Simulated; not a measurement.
A run. Input:

Input:
```yaml
crystal:
  lattice:
    - [3.85121529, 0.0, 0.0]
    - [-1.925607645, 3.3352502766, 0.0]
    - [0.0, 0.0, 8.6882048195]
  atoms:
    - { symbol: Al, position: [0.5, 0.0, 0.5] }
    - { symbol: Al, position: [0.0, 0.5, 0.1666666667] }
    - { symbol: Al, position: [0.5, 0.5, 0.8333333333] }
    - { symbol: P, position: [0.5, 0.0, 0.0] }
    - { symbol: P, position: [0.0, 0.5, 0.6666666667] }
    - { symbol: P, position: [0.5, 0.5, 0.3333333333] }
kpoints:
  mp_grid: { grid: [8, 8, 4] }
basis: { xc_grid: 2 }
hamiltonian:
  xc: pbe
  pseudopotentials: { kind: paw }
scf:
  occupations: { method: gaussian, width: 0.01 }
relax:
  f_tol: 0.01
  max_steps: 60
  cell: { stress_tol: 0.015 }
output: { eigenvalues: true }
```

Output (shortened):

```
Pseudopotential: Al, paw, valence charge 3
Pseudopotential: P, paw, valence charge 5
Functional definition: PBE
Crystal: 6 atoms, lattice volume = 111.598 Å³
Basis set: ecut = 420 eV, 2213 PW (Γ), exchange–correlation on 54×54×120 points (8 copies of the dense FFT grid, shifted against one another)
Bands: 18, of which v1, the nominal top of the filled ones, is band 12 counted from 1 (11 counted from 0)
Symmetry: 12 space group operations
Space group: P6222 (ITA 180), of the structure as read, at distance tolerance 4.8e-5 Å
k-points: 30 of 256 (time reversal used)
SCF iter   1: F=—  HF=-3882.071134 eV  |F-HF|=—  |Δ(HF+E_count)|=         —  Δρ=1.81e-3  dr2=3.99e-3  ethr=1.77e-3  ⟨swp⟩=10.1  Hψ=4227  notcnv=0
preconditioner: auto → Resta (q_TF=auto, 2.112 Å⁻¹)
SCF iter   2: F=—  HF=-3882.071668 eV  |F-HF|=—  |Δ(HF+E_count)|=   5.34e-4  Δρ=8.82e-4  dr2=8.48e-4  ethr=1.66e-5  ⟨swp⟩=3.0  Hψ=1228  notcnv=0  defer=48
SCF iter   3: F=—  HF=-3882.071894 eV  |F-HF|=—  |Δ(HF+E_count)|=   2.26e-4  Δρ=2.10e-4  dr2=4.76e-5  ethr=3.53e-6  ⟨swp⟩=2.9  Hψ=972  notcnv=0  defer=48
SCF iter   4: F=—  HF=-3882.071949 eV  |F-HF|=—  |Δ(HF+E_count)|=   5.41e-5  Δρ=3.68e-5  dr2=1.30e-6  ethr=1.98e-7  ⟨swp⟩=2.8  Hψ=872  notcnv=0  defer=48
iter 5 did not close the SCF: its close was put off for the readings that it lacked (scf_convergence_deferred on its scf_iter line)
SCF iter   5: F=-3882.071949 eV  HF=-3882.071949 eV  |F-HF|=1.31e-8  |Δ(HF+E_count)|=   7.70e-7  Δρ=5.65e-6  dr2=3.45e-8  ethr=5.43e-9  ⟨swp⟩=2.7  Hψ=829  notcnv=0  defer=48
SCF iter   6: F=-3882.071949 eV  HF=-3882.071949 eV  |F-HF|=3.73e-11  |Δ(HF+E_count)|=   1.86e-8  Δρ=9.31e-7  dr2=1.19e-9  ethr=1.44e-10  ⟨swp⟩=7.8  Hψ=2885  notcnv=0
SCF 1 converged in 6 iterations: F = -3882.071949 eV  dr2 = 1.19e-9
relax step   1: F+E_penalty+E_count = -3882.07194929 eV  Δ(F+E_penalty+E_count) = +0.000e0 eV  max|allowed force component| = 3.315e-16 eV/Å  Δτ_max = 0.0000 Å  P = +0.005 GPa  Ω = 111.598 Å³  (6 SCF iters, dr2 threshold 1.00e-7 eV, accepted)
Crystal: 6 atoms, lattice volume = 111.600 Å³
iter 1 solved again at ethr=6.93e-10 eV; its pass at ethr=3.10e-3 eV (dr2=1.66e-7 eV) is discarded
SCF iter   1: F=—  HF=-3882.071921 eV  |F-HF|=—  |Δ(HF+E_count)|=         —  Δρ=1.39e-5  dr2=2.23e-7  ethr=6.93e-10  ⟨swp⟩=3.1  Hψ=3863  notcnv=0
preconditioner: auto → Resta (q_TF=auto, 2.112 Å⁻¹)
SCF iter   2: F=—  HF=-3882.071949 eV  |F-HF|=—  |Δ(HF+E_count)|=   2.85e-5  Δρ=8.28e-6  dr2=7.91e-8  ethr=6.93e-10  ⟨swp⟩=2.3  Hψ=856  notcnv=0
SCF iter   3: F=—  HF=-3882.071949 eV  |F-HF|=—  |Δ(HF+E_count)|=   1.13e-9  Δρ=1.03e-6  dr2=1.30e-9  ethr=3.30e-10  ⟨swp⟩=2.0  Hψ=894  notcnv=0
SCF iter   4: F=-3882.071949 eV  HF=-3882.071949 eV  |F-HF|=3.18e-11  |Δ(HF+E_count)|=  1.03e-10  Δρ=2.52e-7  dr2=8.97e-11  ethr=3.08e-12  ⟨swp⟩=6.0  Hψ=2551  notcnv=0
SCF 2 converged in 4 iterations: F = -3882.071949 eV  dr2 = 8.97e-11
relax step   2: F+E_penalty+E_count = -3882.07194923 eV  Δ(F+E_penalty+E_count) = +5.572e-8 eV  max|allowed force component| = 2.486e-16 eV/Å  Δτ_max = 0.0000 Å  P = +0.001 GPa  Ω = 111.600 Å³  energy of the carried Pulay correction = -5.181e-7 eV  (4 SCF …
Crystal: 6 atoms, lattice volume = 111.600 Å³
iter 1 solved again at ethr=1.42e-7 eV; its pass at ethr=3.10e-3 eV (dr2=3.40e-5 eV) is discarded
SCF iter   1: F=—  HF=-3882.071924 eV  |F-HF|=—  |Δ(HF+E_count)|=         —  Δρ=1.19e-6  dr2=6.87e-10  ethr=1.42e-7  ⟨swp⟩=3.8  Hψ=5930  notcnv=0
preconditioner: auto → Resta (q_TF=auto, 2.112 Å⁻¹)
SCF iter   2: F=—  HF=-3882.071952 eV  |F-HF|=—  |Δ(HF+E_count)|=   2.78e-5  Δρ=5.40e-7  dr2=1.61e-10  ethr=2.86e-12  ⟨swp⟩=4.4  Hψ=1488  notcnv=0
SCF iter   3: F=—  HF=-3882.071952 eV  |F-HF|=—  |Δ(HF+E_count)|=  5.87e-11  Δρ=3.68e-7  dr2=6.97e-11  ethr=1.00e-12  ⟨swp⟩=1.2  Hψ=550  notcnv=0
SCF iter   4: F=-3882.071952 eV  HF=-3882.071952 eV  |F-HF|=1.36e-12  |Δ(HF+E_count)|=  6.09e-11  Δρ=7.16e-8  dr2=2.73e-12  ethr=1.00e-12  ⟨swp⟩=6.2  Hψ=3033  notcnv=0
SCF 3 converged in 4 iterations: F = -3882.071952 eV  dr2 = 2.73e-12
relax step   3: F+E_penalty+E_count = -3882.07195190 eV  Δ(F+E_penalty+E_count) = -2.671e-6 eV  max|allowed force component| = 2.562e-16 eV/Å  Δτ_max = 0.0000 Å  P = +0.001 GPa  Ω = 111.600 Å³  stress off target by 7.62e-3 GPa  SCF on the basis re-selected at …
basis re-selected at this cell: Δ(F+E_penalty+E_count) = -2.671e-6 eV, ΔP = +0.000 GPa vs the last step
the relaxation is at rest under the 12 symmetry operations that the run kept from its start: a minimum is not shown …
SCF converged after 4 iterations
Stability not checked: this state was not tested for a lower state beside it, because too few of the mixer's solves of this state at the end of the SCF gave a …
Free energy (F): -3882.071952 eV
Harris-Foulkes:  -3882.071952 eV  (|F-HF|=1.36e-12)
Internal energy: -3882.071952 eV  (E = F + TS)
E sigma→0 (E₀):  -3882.071952 eV
Fermi energy:    7.054718 eV
--- Per-component energies (eV) ---
  E_band       = 38.740549
  E_kinetic    = 279.610766
  E_local      = -184.503887  (includes V_loc(G=0)·N_el)
  E_nonlocal   = 132.778314
  E_hartree    = 57.073743
  E_xc         = -304.060085
  E_vxc        = -269.659985  (∫ρ·V_xc dr)
  E_paw        = -3110.167907  (= ΣΔE_a)
  E_vpaw       = -33.632145  (= ΣTr[D̂ρ^β])
  E_aug_tail   = 0.000002  (compensation charges beyond the density's cutoff)
  E_ewald      = -752.802898
  E_smearing   =  0.000000  (= −TS)
  E_closure    = 0.000000  (closes the sum)
  Σ components = -3882.071952   (vs F -3882.071952, Δ=0.00e0)
  [band-id]    e_kinetic+e_local+e_nonlocal+2·e_hartree+e_vxc+e_vpaw+e_augmentation_tail = 38.740551   (vs E_band 38.740549, Δ=1.52e-6)
--- Forces (eV/Å), atoms counted from 1 ---
  atom   1  Al     0.00000000     0.00000000     0.00000000
  atom   2  Al     0.00000000     0.00000000     0.00000000
  atom   3  Al     0.00000000     0.00000000     0.00000000
  atom   4  P      0.00000000     0.00000000     0.00000000
  atom   5  P      0.00000000     0.00000000     0.00000000
  atom   6  P      0.00000000     0.00000000     0.00000000
  max |Σ_I F_I| component: 7.86e-17 eV/Å
--- Stress (GPa, compression-positive) ---
        0.004738       0.000000       0.000000
        0.000000       0.004738       0.000000
        0.000000       0.000000      -0.007615
  P = ⅓ Tr σ = 0.0006 GPa (0.006 kbar)
--- Band table (eV; the first three rows and the last of 30) ---
  k-point 0: bands = ["-5.8332", "-4.2928", "-4.2928", "1.7178", "1.7178", "4.3146", "5.4486", "5.4486", "6.2232", "6.2232", "6.5217", "6.5775", "8.6507", "8.7005", "8.7005", "10.9368", "10.9368", "11.1177"]
  k-point 1: bands = ["-5.7299", "-4.9316", "-3.6271", "0.5565", "3.1321", "4.3966", "5.0060", "5.8437", "5.9001", "6.1880", "6.2943", "6.4838", "8.5147", "9.0464", "9.0834", "10.4424", "10.8066", "11.6086"]
  k-point 2: bands = ["-5.4242", "-5.4242", "-3.2860", "0.0455", "4.5919", "4.5919", "4.6356", "4.6356", "6.0106", "6.1787", "6.3926", "6.3926", "8.4627", "9.3696", "9.3696", "10.2621", "10.9547", "11.0530"]
  k-point 29: bands = ["-3.6600", "-3.2418", "-3.1246", "0.0753", "0.9818", "1.9771", "2.6964", "2.7085", "2.7923", "3.4354", "4.5350", "5.3722", "9.0199", "9.6385", "10.0743", "10.5499", "10.7472", "10.8140"]
--- Relaxed structure (2 steps of the walk, 2 accepted, 1 SCFs on fresh bases) ---
  F+E_penalty+E_count = -3882.07195190 eV   max|allowed force component| = 2.562e-16 eV/Å   (the final SCF, on the basis selected at the relaxed cell)
  cell:  # Å, volume = 111.6004 Å³
    - [3.850867740996768, 0.0, 0.0]
    - [-1.925433870498384, 3.334949290317195, 0.0]
    - [0.0, 0.0, 8.68995946674911]
  atoms:
    - { symbol: Al, position: [0.49999999999999994, 0.0, 0.5] }
    - { symbol: Al, position: [2.7755575615628914e-17, 0.5, 0.16666666666666666] }
    - { symbol: Al, position: [0.5, 0.5, 0.8333333333333334] }
    - { symbol: P, position: [0.49999999999999994, 0.0, 0.0] }
    - { symbol: P, position: [2.7755575615628914e-17, 0.5, 0.6666666666666666] }
    - { symbol: P, position: [0.5, 0.5, 0.3333333333333333] }
```

Cost: roughly 10 core-seconds on shared cores.

Space group P6_222. The start of the workflow was typed in or built on a structure type; neither database checked (COD, Materials Project) lists it. It is not the phase usual at ambient conditions (space group No. 216). Symmetry was held in the PBE relaxation; whether a distortion lowers the energy is not shown.

Potentials: the later of the program's two PAW sets.

The program is a plane-wave DFT code.
